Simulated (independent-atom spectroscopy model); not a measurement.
X-ray reflectivity of Be / Si

Model calculation of the specular X-ray reflectivity by Parratt recursion with Névot-Croce roughness and Henke factors; no beam divergence or background; θ is the grazing angle of incidence, not 2θ. Photon energy 6930.3 eV; layers from the top.

```csv
layer,density (g/cm³),thickness (nm),roughness of its top (nm)
Be,1.78,6.04,0.89
Si,2.33,substrate,0.82
```

```
θ (°)  log₁₀ R
  0.1     0.00
 0.15    -0.01
  0.2    -0.02
 0.25    -0.08
  0.3    -1.21
 0.35    -1.93
  0.4    -2.59
 0.45    -3.22
  0.5    -3.52
 0.55    -3.43
  0.6    -3.33
 0.65    -3.29
  0.7    -3.31
 0.75    -3.37
  0.8    -3.45
 0.85    -3.57
  0.9    -3.71
 0.95    -3.87
    1    -4.07
 1.05    -4.29
  1.1    -4.55
 1.15    -4.86
  1.2    -5.24
 1.25    -5.67
  1.3    -6.01
 1.35    -5.98
  1.4    -5.81
 1.45    -5.69
  1.5    -5.64
 1.55    -5.64
  1.6    -5.67
 1.65    -5.75
  1.7    -5.86
 1.75    -5.99
  1.8    -6.16
 1.85    -6.36
  1.9    -6.59
 1.95    -6.88
    2    -7.23
 2.05    -7.68
```

The reflectivity stays below one half from 0.3° on. Away from its ends the grid shows 2 minima deeper than 0.02 in log₁₀ R, and log₁₀ R is -7.7 at 2.05°.
